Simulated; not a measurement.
Ga₂O₃:
Space group P-3m1 (No. 164); a = 2.9934 Å, b = 2.9934 Å, c = 6.9697 Å, α = 90.00°, β = 90.00°, γ = 120.00°

| atom | site | symmetry | x | y | z |
|---|---|---|---|---|---|
| Ga | 2d | 3m. | 0.3333 | 0.6667 | 0.2002 |
| O | 1a | -3m. | 0.0000 | 0.0000 | 0.0000 |
| O | 2d | 3m. | 0.6667 | 0.3333 | 0.3050 |

This is the PBEsol-relaxed structure.

Task: All from the unnamed program at the PBEsol level (PAW), unless another level is named. Give the electronic dielectric constant ε∞ (DFPT).

Result: 4.40 (xx = yy), 3.36 (zz).

Task: Predict the Born charges (a third of the trace).

Result: Ga +2.97, O -2.29 to -1.83 e.

A made-up cell: these elements were put on the sites of a structure type; neither database checked (COD, Materials Project) lists it. It is not the phase usual at ambient conditions (space group No. 12, 167). The cell was relaxed with PBEsol under the symmetry of its start. At this level the phase is dynamically unstable (imaginary phonons). Scalar-relativistic: spin–orbit coupling is off unless named, which matters more the heavier the elements.

Potentials: the earlier of the program's two PAW sets. The files were generated under PBE; for other functionals the program regenerates the frozen cores, and for LDA and PBEsol the local potential too.
